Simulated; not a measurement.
Data:

CdO in space group P-6m2 (No. 187; Cd on 1a, O on 1f), a = b = 3.255 Å, c = 2.979 Å, α = β = 90.00°, γ = 120.00°.

This is the PBE-relaxed structure.

Problem. All from PBE in a plane-wave PAW code, unless another level is named. Estimate the electronic character.

Solution. metallic (no gap).

Problem. Give the density of states at the Fermi level.

Solution. 0.06 states/eV per atom (mean over ±0.08 eV).

Problem. Predict the formation energy from the elements (no fitted shifts).

Solution. -0.85 eV/atom.

A made-up cell: these elements were put on the sites of a structure type; neither database checked (COD, Materials Project) lists it. It is not the phase usual at ambient conditions (space group No. 225). Symmetry was held in the PBE relaxation; its stability against distortions is not shown here. The references are the lowest solids computed at this level, not always the standard phases (solids in place of the gases). Spin–orbit coupling is left out wherever it is not named.

Potentials: the later of the program's two PAW sets.
